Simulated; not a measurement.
With plane-wave PAW PBE, BiTeBr in the trigonal phase (P3m1; Bi on 1a, Te on 1b, Br on 1c) relaxes to a = 4.348 Å, c = 7.207 Å. Bi has 6 nearest neighbours from 3.05 Å (octahedral); Te has 3 nearest neighbours from 3.05 Å (trigonal pyramidal); Br has 3 nearest neighbours from 3.12 Å (trigonal pyramidal). Its formation energy from the elements is -49 kJ/mol of atoms, with no fitted shifts.

It is gapped at this level: 1.34 eV (indirect). The valence maximum lies on the H–A line, 84 % of the way from H and the conduction minimum at A.

The workflow started from a Materials Project entry (that database holds measured and hypothetical structures alike); the Crystallography Open Database copy checked does not list it. With Te and Br taken as one species the cell has the higher symmetry P-3m1, so it may be an ordered model of a mixed-site phase. Whether it is the stable phase at ambient conditions was not checked. The PBE relaxation kept the symmetry of its start; whether a distortion lowers the energy is not shown. A crystal of weakly bound layers computed without a dispersion correction: the cell and the soft elastic constants depend strongly on that. The references are the lowest solids computed at this level, not always the standard phases. Scalar-relativistic: spin–orbit coupling is off unless named, which matters more the heavier the elements.

Potentials: the later of the program's two PAW sets.
